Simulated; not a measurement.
A geometry of Hf away from equilibrium: the start of the relaxation of a relaxed Hf cell displaced along its unstable phonon at q = (½, 0, 0) of its primitive reciprocal cell (91i cm⁻¹), largest move 0.15 Å. Level of theory: PBE (plane waves to 420 eV, PAW, scalar-relativistic). Γ-centred k-mesh 13×13×13 on the run's cell (coarser than for final values), Fermi–Dirac smearing 0.05 eV.

```xyz
2
Lattice="-3.5460 3.5460 3.5460 1.7730 -1.7730 1.7730 1.7730 1.7730 -1.7730" Properties=species:S:1:pos:R:3:forces:R:3 pbc="T T T" free_energy=-31444.157 pressure_GPa=0.4
Hf     0.0000     0.1061    -0.1061    0.0000    0.3007   -0.3007
Hf    -1.7730     1.6669     1.8791    0.0000   -0.3007    0.3007
```

Positions in Å, forces in eV/Å, free energy of the cell in eV (comparable only within this code, potentials and settings). Largest force: 0.43 eV/Å, on Hf1, Hf2 (atoms numbered as listed); the geometry lies 0.13 eV/atom above the end of its relaxation.

No spin polarisation in the result.

The run could not lose the symmetry of its start.

Of the parent cell (Im-3m (No. 229)): This is a known allotrope of Hf, reached from a generated start. Known forms of Hf include space group No. 194.
